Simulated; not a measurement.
Calculated with an electronic-structure code: FeAg₂SnSe₄, settings compared

The command:

```bash
dft run input.yaml --threads 1 --pin off --max-ram 2560MiB --backend cpu --events-out ev --progress --plain --runs-dir out
```

input.yaml:

```yaml
crystal:
  lattice:
    - [0.0, 5.981366, 0.0]
    - [5.981366, 0.0, 0.0]
    - [2.990683, 2.990683, -5.710433]
  atoms:
    - { symbol: Fe, position: [0.0, 0.0, 0.0] }
    - { symbol: Sn, position: [0.5, 0.5, 0.0] }
    - { symbol: Ag, position: [0.25, 0.75, 0.5] }
    - { symbol: Ag, position: [0.75, 0.25, 0.5] }
    - { symbol: Se, position: [0.377, 0.377, 0.736] }
    - { symbol: Se, position: [0.623, 0.113, 0.264] }
    - { symbol: Se, position: [0.887, 0.887, 0.736] }
    - { symbol: Se, position: [0.113, 0.623, 0.264] }
  symmetry: { tolerance: 0.0003 }
kpoints:
  mp_grid: { grid: [4, 4, 4], shift: [0, 0, 0] }
magnetization:
  spin_polarized: false
scf:
  occupations: { method: fermi_dirac }
hamiltonian:
  pseudopotentials: { kind: paw }
  xc: pbesol
basis:
  ecutwfc: 420
output:
  forces: true
  stress: true
  eigenvalues: true
```

Origin of the cell: a known structure type with other elements, at an estimated volume, so it need not be a known compound.

The smearing width isn't typed, so it takes its default of 0.1 eV.

Output of this run (shortened):

```
Pseudopotentials: kind: paw
Pseudopotential: Fe, paw, valence charge 16, recommended cutoff 420 eV (normal), Fe.paw
Pseudopotential: Sn, paw, valence charge 14, recommended cutoff 420 eV (normal), Sn.paw
Pseudopotential: Ag, paw, valence charge 19, recommended cutoff 420 eV (normal), Ag.paw
Pseudopotential: Se, paw, valence charge 16, recommended cutoff 420 eV (normal), Se.paw
Functional definition: PBEsol
  exchange = pbesol_x
  correlation = pbesol_c
Crystal: 8 atoms, lattice volume = 204.301 Å³
Basis set: ecut = 420 eV, 4015 PW (Γ), exchange–correlation on 80×80×96 points (8 copies of the dense FFT grid, shifted against one another)
Bands: 80, of which v1, the nominal top of the filled ones, is band 66 counted from 1 (65 counted from 0)
Symmetry: 8 space group operations
Space group: I-42m (ITA 121), of the structure as read, at distance tolerance 1.8e-3 Å
k-points: 13 of 64 (time reversal used)
[… 12 lines left out …]
Initial density: superposition of atomic densities (neutral atoms: chi_scale 0, normalization atom), corrected by the library's trained network
Functional: x = pbesol(κ = 0.804, μ = 0.123457), c = pbesol(β = 0.046)
SCF iter   1: F=—  HF=-47139.193059 eV  Δρ=8.24e-3  dr2=1.16e-1  defer=3
SCF iter   2: F=—  HF=-47139.183192 eV  Δρ=5.00e-3  dr2=4.27e-2  defer=42
SCF iter   3: F=—  HF=-47139.175117 eV  Δρ=3.57e-3  dr2=2.29e-2  defer=42
SCF iter   4: F=—  HF=-47139.173986 eV  Δρ=2.32e-3  dr2=1.15e-2  defer=42
SCF iter   5: F=—  HF=-47139.173475 eV  Δρ=1.22e-3  dr2=1.88e-3  defer=42
SCF iter   6: F=—  HF=-47139.173299 eV  Δρ=1.77e-4  dr2=7.29e-5  defer=42
SCF iter   7: F=—  HF=-47139.173294 eV  Δρ=3.58e-5  dr2=1.86e-6  defer=42
SCF iter   8: F=—  HF=-47139.173295 eV  Δρ=1.27e-5  dr2=3.36e-7  defer=42
SCF iter   9: F=-47139.173295 eV  HF=-47139.173295 eV  Δρ=2.58e-6  dr2=1.63e-8
SCF 1 converged in 9 iterations: F = -47139.173295 eV  dr2 = 1.63e-8
SCF converged after 9 iterations
Free energy (F): -47139.173295 eV
Harris-Foulkes:  -47139.173295 eV  (|F-HF|=6.26e-9)
Internal energy: -47138.833137 eV  (E = F + TS)
E sigma→0 (E₀):  -47139.003216 eV
Entropy (-TS):   -0.340158 eV (-42.520 meV/atom)
Fermi energy:    8.603578 eV
--- Per-component energies (eV) ---
  E_band       = -2803.407277
  E_kinetic    = 2060.348658
  E_local      = -20917.581430  (includes V_loc(G=0)·N_el)
  E_nonlocal   = -2004.351170
  E_hartree    = 9887.053689
  E_xc         = -1270.413143
  E_vxc        = -1100.809087  (∫ρ·V_xc dr)
  E_paw        = -20547.638132  (= ΣΔE_a)
  E_vpaw       = -615.120592  (= ΣTr[D̂ρ^β])
  E_aug_tail   = -0.000868  (compensation charges beyond the density's cutoff)
  E_ewald      = -14351.394063
  E_core_change = 5.143321  (= ΣΔE_core)
  E_smearing   = -0.340158  (= −TS)
  Σ components = -47139.173295   (vs F -47139.173295, Δ=0.00e0)
--- Forces (eV/Å), atoms counted from 1 ---
  atom   1  Fe     0.000000     0.000000     0.000000
  atom   2  Sn    -0.000000     0.000000     0.000000
  atom   3  Ag    -0.000000    -0.000000     0.000000
  atom   4  Ag    -0.000000     0.000000     0.000000
  atom   5  Se    -0.913879    -0.913879    -1.344961
  atom   6  Se    -0.913879     0.913879     1.344961
  atom   7  Se     0.913879     0.913879    -1.344961
  atom   8  Se     0.913879    -0.913879     1.344961
  max |Σ_I F_I| component: 1.11e-16 eV/Å
--- Stress (GPa, compression-positive) ---
       -1.530119       0.000000       0.000000
        0.000000      -1.530119       0.000000
        0.000000       0.000000      -1.882996
  P = ⅓ Tr σ = -1.6477 GPa (-16.477 kbar)
```

The same input was run again with these changes:

1. `basis.ecutwfc` 420 → "500 eV"
2. `scf.lower_state_search` default → "off"; `crystal.symmetry` { tolerance: 0.0003 } → { detect: false }
3. `hamiltonian.dispersion` default → d4; `scf.mixing.algorithm` default → msr1; `scf.mixing.beta` default → 0.5; `scf.mixing.ndim` default → 8
4. `kpoints.mp_grid.grid` [4, 4, 4] → [3, 3, 3]; `scf.convergence.dr2_threshold` default → 1.0e-08

```csv
run,end,SCF iterations,P (GPa),max force component (eV/Å),gap on mesh (eV),moment (μB),ΔE(σ→0) (meV/atom)
base,converged,9,-1.65,1.345,none,–,0
1,converged,9,-1.65,1.345,none,–,-0.97
2,converged,10,-1.65,1.345,none,–,0.00
3,converged,9,-2.89,1.341,none,–,–
4,converged,11,-1.67,1.349,none,–,1.55
```

Energies are compared only where functional, datasets, charge and starting cell are the same.

Caveats of the base run: no spin polarisation, so a magnetic state may lie lower.

Run 4: the k mesh is coarse if the cell is a metal.

Time of the base run: 18 s on 1 thread of Arm Neoverse V1, with other jobs on the host, peak memory 0.53 GiB, from the program's own first density.
